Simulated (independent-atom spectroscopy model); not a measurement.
# X-ray reflectivity of La₂O₃ / B₄C / GaN

Model calculation of the specular X-ray reflectivity by Parratt recursion with Névot-Croce roughness and Henke factors; no beam divergence or background; θ is the grazing angle of incidence, not 2θ. Photon energy 6930.3 eV; layers from the top.

```
layer  density (g/cm³)  thickness (nm)  roughness of its top (nm)
La₂O₃              6.3            2.27                       0.39
  B₄C             2.18            2.67                       0.47
  GaN             6.15       substrate                       0.44
```

```tsv
θ (°)	log₁₀ R
0.1	-0.04
0.15	-0.06
0.2	-0.08
0.25	-0.11
0.3	-0.14
0.35	-0.20
0.4	-0.72
0.45	-2.15
0.5	-3.25
0.55	-2.40
0.6	-2.13
0.65	-2.02
0.7	-1.98
0.75	-1.98
0.8	-2.00
0.85	-2.04
0.9	-2.10
0.95	-2.16
1	-2.24
1.05	-2.33
1.1	-2.44
1.15	-2.55
1.2	-2.68
1.25	-2.82
1.3	-2.97
1.35	-3.14
1.4	-3.32
1.45	-3.53
1.5	-3.75
1.55	-3.97
1.6	-4.17
1.65	-4.30
1.7	-4.34
1.75	-4.32
1.8	-4.28
1.85	-4.25
1.9	-4.23
1.95	-4.24
2	-4.27
2.05	-4.32
```

The reflectivity stays below one half from 0.4° on. Away from its ends the grid shows 2 minima deeper than 0.02 in log₁₀ R, and log₁₀ R is -4.3 at 2.05°.
